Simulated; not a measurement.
## TaAs: one structure

This cell was written in a non-standard basis with a shifted origin.

```yaml
crystal:
  lattice:
    - [0.00000, 3.19936, 0.00000]
    - [0.00000, 3.19936, 3.19936]
    - [3.19936, 3.19936, -3.19936]
  atoms:
    - { symbol: As, position: [0.35728, 0.80585, 0.02402] }
    - { symbol: Ta, position: [0.35728, 0.80585, 0.52402] }
```

Task: What is the symmetry of this crystal? Give space group, standard cell and sites.

Result: Cubic, point group m-3m, Pearson symbol cP2, CsCl type structure; the primitive cell holds 2 atoms. Sites, in one of the equivalent choices of origin:

Space group Pm-3m (No. 221); a = b = c = 3.1994 Å, α = β = γ = 90.00°

| atom | site | symmetry | x | y | z |
|---|---|---|---|---|---|
| Ta | 1a | m-3m | 0.0000 | 0.0000 | 0.0000 |
| As | 1b | m-3m | 0.5000 | 0.5000 | 0.5000 |

Cell and atoms are relaxed ones (r2SCAN, not spin-polarised, no dispersion term). This is a model phase: the elements were set into a structure type, and it need not exist. Worked out with spglib and pymatgen to 0.01 Å.
